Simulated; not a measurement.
A generated cell, in the space group of a known form (sites not compared), of TiGe2: Fddd, origin choice 1 (No. 70), oF24; a = 5.0729 Å, b = 8.6617 Å, c = 8.8255 Å, α = β = γ = 90.00°; Ge 16f (0.000, 0.331, 0.000); Ti 8a (0.000, 0.000, 0.000). All values below come from PBE (plane waves to 420 eV, PAW, scalar-relativistic). Element references, the lowest calculated here: Ge (Fd-3m), Ti (P6₃/mmc).

Question: What is the computed formation energy of this Fddd form of TiGe2 from the elements (PBE)?

Answer: -0.42 eV/atom.

A lower structure of this composition may exist.

Static energies, no anion corrections, no zero-point energy. Values are rounded to 0.01 eV/atom. Not shown to be the ambient phase of their composition (a lower form may be missing, and a cell relaxed within its start's symmetry can be a saddle point): TiGe2 (Fddd). The compounds carry no spin polarisation.
